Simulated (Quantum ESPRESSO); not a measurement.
KNaMg₂F₆, space group P4/mmm (No. 123):

```yaml
crystal:
  lattice:
    - [3.96750, 0.00000, 0.00000]
    - [0.00000, 3.96750, 0.00000]
    - [0.00000, 0.00000, 8.15477]
  atoms:
    - { symbol: K, position: [0.50000, 0.50000, 0.50000] }
    - { symbol: Na, position: [0.50000, 0.50000, 0.00000] }
    - { symbol: Mg, position: [0.00000, 0.00000, 0.24581] }
    - { symbol: Mg, position: [0.00000, 0.00000, 0.75419] }
    - { symbol: F, position: [0.50000, 0.00000, 0.24272] }
    - { symbol: F, position: [0.50000, 0.00000, 0.75728] }
    - { symbol: F, position: [0.00000, 0.50000, 0.24272] }
    - { symbol: F, position: [0.00000, 0.50000, 0.75728] }
    - { symbol: F, position: [0.00000, 0.00000, 0.00000] }
    - { symbol: F, position: [0.00000, 0.00000, 0.50000] }
```
The cell was made here from a computed Materials Project entry: strained by +2 % along the unique axis and by -1 % across it, atoms relaxed (PBE without dispersion, pw.x of a modified build of Quantum ESPRESSO, symmetry kept). The parent is KNaMg2F6 in P4/mmm; whether this form has been observed was not checked. Stability against distortions was not tested.

```csv
site,Wyckoff letter,site symmetry
K,d,4/mmm
Na,c,4/mmm
Mg,g,4mm
F1,i,2mm
F2,a,4/mmm
F3,b,4/mmm
```

Cores are frozen. Against all-electron runs on small test molecules, this scheme's |Vzz| missed by −6 to +4 % (−29 % in KF) on F. Mg had no test against all-electron runs.

**Question.** Where does symmetry force the field gradient to vanish or to be axial, and what does PBE PAW (JTH datasets; density from pw.x of Quantum ESPRESSO, gradients reconstructed from it by a script) give?

**Answer.** 
```json
[
 {"site": "K", "by symmetry": "axial, η = 0 (an axis of order 3 or more)", "Vzz (a.u.)": "under 0.02", "η_Q": "–"},
 {"site": "Na", "by symmetry": "axial, η = 0 (an axis of order 3 or more)", "Vzz (a.u.)": "under 0.02", "η_Q": "–"},
 {"site": "Mg", "by symmetry": "axial, η = 0 (an axis of order 3 or more)", "Vzz (a.u.)": "0.068", "η_Q": "0.00"},
 {"site": "F1", "by symmetry": "η is free", "Vzz (a.u.)": "0.423", "η_Q": "0.10"},
 {"site": "F2", "by symmetry": "axial, η = 0 (an axis of order 3 or more)", "Vzz (a.u.)": "0.382", "η_Q": "0.00"},
 {"site": "F3", "by symmetry": "axial, η = 0 (an axis of order 3 or more)", "Vzz (a.u.)": "0.495", "η_Q": "0.00"}
]
```
